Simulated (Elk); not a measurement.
# MgTi: levels along high-symmetry lines

```
Mg Ti
1.0
     2.89434    0.00000    0.00000
    -1.44717    2.50657    0.00000
     0.00000    0.00000    5.25892
Mg Ti
1 1
Direct
  0.00000 0.00000 0.00000
  0.66667 0.33333 0.50000
```

Atom numbers follow the list: Mg1, Ti2.

Structure from Materials Project entry mp-1094894 (possibly hypothetical), not relaxed further.

Level of theory: Elk 11.2.3 with local patches, DFT, PBE, all-electron APW+lo, Dirac cores, scalar-relativistic bands.

Sampling and basis: a Γ-centred 11×11×6 k mesh, Fermi–Dirac smearing of 0.0272 eV, R·Kmax = 8 on the mean sphere radius, lmax = 10, no spin polarisation; Elk's stock basis has no local orbital for empty d or f shells, so empty levels can lie too high; no run of a second program bears this one out, and levels, gaps and moments can depend on Elk's basis and start.

Points in fractions of the reciprocal vectors of this cell: Γ (0, 0, 0), M (0.5, 0, 0), K (0.333, 0.333, 0), A (0, 0, 0.5), L (0.5, 0, 0.5), H (0.333, 0.333, 0.5). The path joins them by straight lines in the order Γ–M–K–Γ–A–L–H–A–L; legs that retrace an earlier one aren't tabulated. Energies are in eV from the Fermi level.

List the levels at H between -5 and 5 eV.

-0.59, -0.33, -0.19, -0.03, 1.22, 1.24, 3.46.

List the levels at Γ between -5 and 5 eV.

-2.30, -1.34, 1.19 (×2), 2.64 (×2), 2.90.

List the levels at A between -5 and 5 eV.

-4.75, -0.56, 1.19 (×2), 2.63 (×2).

What is the band gap?

none: bands cross the Fermi level, a metal.

Run time: the Elk run behind this (2 atoms in its input) took 2.1 min on one thread of Arm Neoverse N1. Command: `OMP_NUM_THREADS=1 elk`. The host was shared with other jobs, which can slow a run.
